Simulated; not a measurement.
A plane-wave DFT run (scalar-relativistic PAW potentials unless the input names others): input and command.

```yaml
crystal:
  lattice:
    - [5.8415849052, 2.9184797851, -2.9184797851]
    - [2.9207924526, 5.8384267185, 2.9199469335]
    - [5.8299376525, -2.9068325324, 2.9068325324]
  atoms:
    - { symbol: Sr, position: [0.5, 0.0, 0.5] }
    - { symbol: Sr, position: [0.8400465908, 0.3199068185, 0.5] }
    - { symbol: "Y", position: [0.0, 0.0, 0.0] }
    - { symbol: Sr, position: [0.3327581164, 0.3344837671, 0.0] }
    - { symbol: Sr, position: [0.6672418836, 0.6655162329, 0.0] }
    - { symbol: Sr, position: [0.1599534092, 0.6800931815, 0.5] }
basis:
  ecutwfc: 420
kpoints:
  mp-grid: { grid: [6, 6, 6] }
hamiltonian:
  xc: pbe
scf:
  occupations: { method: gaussian, width: 0.1 }
  max_iter: 60
output:
  forces: true
  eigenvalues: true
  stress: true
```

```bash
dft run input.yaml --threads 1 --pin off --max-ram 2560MiB --backend cpu --events-out ev --progress --plain --runs-dir out
```

Task: Will this input run?

Result: The program refuses it, because of a misspelt key (the key kpoints.mp_grid typed as mp-grid). With the key spelt rightly it is accepted.

Abridged log:
```
Error: YAML parse error: error: line 16 column 3: unknown field `mp-grid`, expected one of mp_grid, list, band_path, initial_grid, further_shifts
  --> <input>:16:3
   |
14 |   ecutwfc: 420
15 | kpoints:
16 |   mp-grid: { grid: [6, 6, 6] }
   |   ^ unknown field `mp-grid`, expected one of mp_grid, list, band_path, initial_grid, further_shifts
17 | hamiltonian:
18 |   xc: pbe
   |
```